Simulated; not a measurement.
Unnamed-code input:

Unnamed-code input:
```yaml
crystal:
  lattice:
    - [3.9280489796, 0.0, 0.0]
    - [0.0, 3.9256738015, 0.0]
    - [0.0, 0.0, 11.0988296333]
  atoms:
    - { symbol: Si, position: [0.25, 0.0, 0.3192304703] }
    - { symbol: Si, position: [0.25, 0.5, 0.4395592763] }
    - { symbol: Si, position: [0.75, 0.5, 0.5604407237] }
    - { symbol: Si, position: [0.75, 0.0, 0.6807695297] }
    - { symbol: Ge, position: [0.25, 0.0, 0.8053928746] }
    - { symbol: Ge, position: [0.25, 0.5, 0.9353747011] }
    - { symbol: Ge, position: [0.75, 0.5, 0.0646252989] }
    - { symbol: Ge, position: [0.75, 0.0, 0.1946071254] }
kpoints:
  mp_grid: { grid: [7, 7, 3] }
  band_path:
    path:
      - [[0.0, 0.0, 0.0], [0.5, 0.0, 0.0], [0.5, 0.5, 0.0], [0.0, 0.5, 0.0], [0.0, 0.0, 0.0], [0.0, 0.0, 0.5], [0.5, 0.0, 0.5], [0.5, 0.5, 0.5], [0.0, 0.5, 0.5], [0.0, 0.0, 0.5]]  # Γ-X-S-Y-Γ-Z-U-R-T-Z
      - [[0.5, 0.0, 0.0], [0.5, 0.0, 0.5]]  # X-U
      - [[0.0, 0.5, 0.0], [0.0, 0.5, 0.5]]  # Y-T
      - [[0.5, 0.5, 0.0], [0.5, 0.5, 0.5]]  # S-R
      - [VBM, CBM]
    npoints: 9
hamiltonian:
  xc: r2scan
  pseudopotentials: { kind: paw }
scf:
  n_extra_bands: 16
  convergence: { dr2_threshold: 0.0000000001 }
  occupations: { method: fixed }
checkpoint: { write: static.run }
output:
  forces: true
  stress: true
  eigenvalues: true
  cutoff_correction: 700 eV
  dos:
    e_range: [-15.0, 12.0]
    de: 0.05
    nscf_kmesh: { grid: [11, 11, 4] }
    projected: { site_lists: { cell: [Ge, Si] } }
```

Output (shortened):

```
Pseudopotentials: kind: paw
Pseudopotential: Si, paw, valence charge 4
Pseudopotential: Ge, paw, valence charge 14
Functional definition: r2SCAN
Crystal: 8 atoms, lattice volume = 171.147 Å³
Basis set: ecut = 500 eV, 4361 PW (Γ), exchange–correlation on 120×120×324 points (64 copies of the dense FFT grid, shifted against one another)
Bands: 52, of which v1, the nominal top of the filled ones, is band 36 counted from 1 (35 counted from 0)
Symmetry: 8 space group operations
Space group: Pmma (ITA 51), of the structure as read, at distance tolerance 5.6e-5 Å
k-points: 32 of 147
PAW frozen core: Si, regenerated for the run's functional
PAW frozen core: Ge, regenerated for the run's functional
Initial wavefunctions: pseudopotential atomic-orbital guess
Eigensolver: davidson
Functional: x = r2scan, c = r2scan; τ floored in thin density (d = 2e-4 eV/Å³)
SCF iter   1: F=—  HF=-19767.769540 eV  |F-HF|=—  |Δ(HF+E_count)|=         —  Δρ=5.59e-3  dr2=1.51e-1  dr2_τ=3.15e-2  ethr=1.77e-3  ⟨swp⟩=4.2  Hψ=5516  notcnv=0  defer=435
all-band conjugate gradients solve this SCF's bands
preconditioner: auto → Resta (q_TF=auto, 2.362 Å⁻¹)
SCF iter   2: F=—  HF=-19767.797845 eV  |F-HF|=—  |Δ(HF+E_count)|=   2.83e-2  Δρ=1.95e-3  dr2=6.97e-3  dr2_τ=1.58e-4  ethr=2.10e-4  ⟨swp⟩=2.0  Hψ=3139  notcnv=0  defer=445
SCF iter   3: F=—  HF=-19767.796796 eV  |F-HF|=—  |Δ(HF+E_count)|=   1.05e-3  Δρ=1.33e-3  dr2=1.81e-3  dr2_τ=1.32e-5  ethr=9.68e-6  ⟨swp⟩=2.0  Hψ=2563  notcnv=0  defer=448
SCF iter   4: F=—  HF=-19767.796614 eV  |F-HF|=—  |Δ(HF+E_count)|=   1.82e-4  Δρ=9.22e-5  dr2=3.41e-5  dr2_τ=4.13e-7  ethr=2.51e-6  ⟨swp⟩=2.0  Hψ=1720  notcnv=0  defer=448
SCF iter   5: F=—  HF=-19767.796610 eV  |F-HF|=—  |Δ(HF+E_count)|=   3.20e-6  Δρ=3.36e-5  dr2=1.60e-6  dr2_τ=3.82e-8  ethr=4.74e-8  ⟨swp⟩=2.0  Hψ=2499  notcnv=0  defer=333
SCF iter   6: F=—  HF=-19767.796635 eV  |F-HF|=—  |Δ(HF+E_count)|=   2.45e-5  Δρ=1.21e-5  dr2=3.28e-7  dr2_τ=2.96e-9  ethr=2.22e-9  ⟨swp⟩=2.0  Hψ=2551  notcnv=0  defer=318
SCF iter   7: F=—  HF=-19767.796635 eV  |F-HF|=—  |Δ(HF+E_count)|=   1.43e-7  Δρ=3.81e-6  dr2=2.46e-8  dr2_τ=3.86e-10  ethr=4.56e-10  ⟨swp⟩=2.0  Hψ=2235  notcnv=0  defer=318
SCF iter   8: F=—  HF=-19767.796635 eV  |F-HF|=—  |Δ(HF+E_count)|=   7.73e-9  Δρ=1.31e-6  dr2=2.62e-9  dr2_τ=3.06e-11  ethr=3.42e-11  ⟨swp⟩=2.0  Hψ=2499  notcnv=0  defer=318
SCF iter  10: F=-19767.796635 eV  HF=-19767.796635 eV  |F-HF|=2.18e-11  |Δ(HF+E_count)|=  2.18e-11  Δρ=5.19e-8  dr2=4.39e-12  dr2_τ=3.38e-14  ethr=1.00e-12  ⟨swp⟩=15.7  Hψ=9759  notcnv=0
SCF 1 converged in 10 iterations: F = -19767.796635 eV  dr2 = 4.39e-12
NSCF: frozen V_eff on 64 k-points
NSCF: frozen V_eff on 64 k-points
NSCF: frozen V_eff on 64 k-points
NSCF: frozen V_eff on 64 k-points
NSCF: frozen V_eff on 57 k-points
NSCF: frozen V_eff on 34 k-points
NSCF: frozen V_eff on 64 k-points
NSCF: frozen V_eff on 10 k-points
NSCF: frozen V_eff on 50 k-points
NSCF: frozen V_eff on 29 k-points
NSCF: frozen V_eff on 19 k-points
NSCF: frozen V_eff on 16 k-points
NSCF: frozen V_eff on 3 k-points
NSCF: frozen V_eff on 122 k-points
NSCF: frozen V_eff on 108 k-points
SCF converged after 10 iterations
Free energy (F): -19767.796635 eV
Harris-Foulkes:  -19767.796635 eV  (|F-HF|=2.18e-11)
Internal energy: -19767.796635 eV  (E = F + TS)
E sigma→0 (E₀):  -19767.796635 eV
Estimated correction to a cutoff of 700 eV: -0.008727 eV
Fermi energy:    7.348677 eV
--- Per-component energies (eV) ---
  E_band       = -652.028202
  E_kinetic    = 605.743043
  E_local      = -14053.575631  (includes V_loc(G=0)·N_el)
  E_nonlocal   = 1780.460585
  E_hartree    = 6388.573099
  E_xc         = -482.549778
  E_vxc        = -470.768736  (∫ρ·V_xc dr)
  E_paw        = -10215.179879  (= ΣΔE_a)
  E_vpaw       = -1314.055170  (= ΣTr[D̂ρ^β])
  E_aug_tail   = 0.000079  (compensation charges beyond the density's cutoff)
  E_vtau       = 23.021542  (kinetic-family band-sum trace: ∫τ·v_τ [+ j·A + Jᵃ·Aᵃ] dr)
  E_ewald      = -3786.619359
  E_core_change = -4.648795  (= ΣΔE_core)
  E_smearing   =  0.000000  (= −TS)
  E_closure    = 0.000000  (closes the sum)
  Σ components = -19767.796635   (vs F -19767.796635, Δ=0.00e0)
  [band-id]    e_kinetic+e_local+e_nonlocal+2·e_hartree+e_vxc+e_vpaw+e_augmentation_tail+e_vtau = -652.028089   (vs E_band -652.028202, Δ=1.13e-4)
--- Forces (eV/Å), atoms counted from 1 ---
  atom   1  Si     0.00000000     0.00000000     0.00065669
  atom   2  Si     0.00000000     0.00000000    -0.00104192
  atom   3  Si     0.00000000     0.00000000     0.00104192
  atom   4  Si     0.00000000     0.00000000    -0.00065669
  atom   5  Ge     0.00000000     0.00000000    -0.00006215
  atom   6  Ge     0.00000000     0.00000000     0.00024533
  atom   7  Ge     0.00000000     0.00000000    -0.00024533
  atom   8  Ge     0.00000000     0.00000000     0.00006215
  max |Σ_I F_I| component: 0.0 eV/Å
--- Stress (GPa, compression-positive) ---
        0.002561       0.000000       0.000000
        0.000000       0.000730       0.000000
        0.000000       0.000000       0.001383
  P = ⅓ Tr σ = 0.0016 GPa (0.016 kbar)
  The stress holds the Pulay correction. Without it, at fixed plane waves, as pw.x and ABINIT print it: P = -0.0288 GPa
  The stress includes an estimate of the error left by incomplete SCF convergence (largest component  0.0000 GPa …
--- Band table (eV; the first three rows and the last of 32) ---
  k-point 0: bands = ["-17.8849", "-17.8751", "-17.8516", "-17.8379", "-17.8215", "-17.7801", "-17.7321", "-17.7282", "-17.6962", "-17.6721", "-17.6631", "-17.6343", "-17.6212", "-17.6150", "-17.5753", "-17.5648", "-17.5565", "-17.5423", "-17.5416", "-17.5129", "-5.6676", "-4.5501", "-4.4369", "-1.4178", "-1.3387", "3.0520", "3.1565", "4.1011", "4.1228", "5.1788", "5.2106", "5.2484", "5.3112", "7.2751", "7.3167", "7.3487", "7.9867", "8.1054", "8.6025", "8.8318", "9.3274", "10.0078", "10.0087", "10.1194", "10.6982", "10.7566", "13.4165", "13.4481", "13.4535", "13.4902", "15.0986", "15.3389"]
  k-point 1: bands = ["-17.8849", "-17.8751", "-17.8516", "-17.8379", "-17.8215", "-17.7801", "-17.7321", "-17.7281", "-17.6962", "-17.6721", "-17.6631", "-17.6343", "-17.6212", "-17.6150", "-17.5753", "-17.5648", "-17.5565", "-17.5422", "-17.5416", "-17.5129", "-5.5780", "-5.0609", "-3.6681", "-2.6103", "0.0081", "1.5367", "4.1833", "4.2180", "4.6757", "4.6836", "4.7139", "5.9724", "5.9777", "6.3427", "6.8553", "6.8930", "7.9121", "8.0726", "8.8294", "9.1431", "9.5978", "9.9013", "10.2835", "10.6259", "10.6411", "11.3622", "11.9408", "11.9646", "14.4510", "15.0104", "15.0444", "15.3381"]
  k-point 2: bands = ["-17.8864", "-17.8821", "-17.8512", "-17.8303", "-17.8148", "-17.7803", "-17.7267", "-17.7195", "-17.6980", "-17.6708", "-17.6603", "-17.6363", "-17.6222", "-17.6170", "-17.5806", "-17.5745", "-17.5707", "-17.5384", "-17.5363", "-17.5077", "-5.4875", "-4.3886", "-4.2777", "-1.5393", "-1.1368", "2.4170", "2.4759", "3.4236", "4.2707", "4.9565", "5.1095", "5.3186", "5.3574", "5.8274", "6.5651", "7.2079", "8.3282", "9.0769", "9.2555", "9.7972", "9.8248", "10.1957", "10.3330", "11.2075", "11.2216", "11.4194", "12.4998", "12.5615", "12.8353", "12.9798", "14.9931", "15.8805"]
  k-point 31: bands = ["-17.8922", "-17.8834", "-17.8417", "-17.8399", "-17.7505", "-17.7367", "-17.7275", "-17.7224", "-17.6938", "-17.6679", "-17.6419", "-17.6402", "-17.6353", "-17.6282", "-17.6265", "-17.6221", "-17.5508", "-17.5507", "-17.5148", "-17.5110", "-2.5554", "-2.2170", "-1.7223", "-1.5386", "-1.1123", "-0.8718", "-0.3832", "-0.0453", "2.9172", "3.2316", "3.4315", "3.8593", "3.9328", "4.0603", "4.2245", "4.3616", "8.4328", "8.7115", "9.0597", "9.5148", "9.8531", "10.3402", "10.6673", "11.6198", "13.1680", "14.3364", "14.5991", "15.3970", "15.7658", "16.1175", "16.2440", "16.4969"]
  band table: 52 of 52 bands, residual norms ≤ 1.0e-3 eV
```

Cost: roughly 4 core-minutes on shared cores.

The start of the workflow was typed in or built on a structure type; neither database checked (COD, Materials Project) lists it. Its standing as an ambient phase is unchecked. The cell was relaxed with r²SCAN under the symmetry of its start; its stability against distortions is not shown here. Spin–orbit coupling is left out wherever it is not named.

Potentials: the later of the program's two PAW sets.

The unnamed code is a plane-wave DFT program.
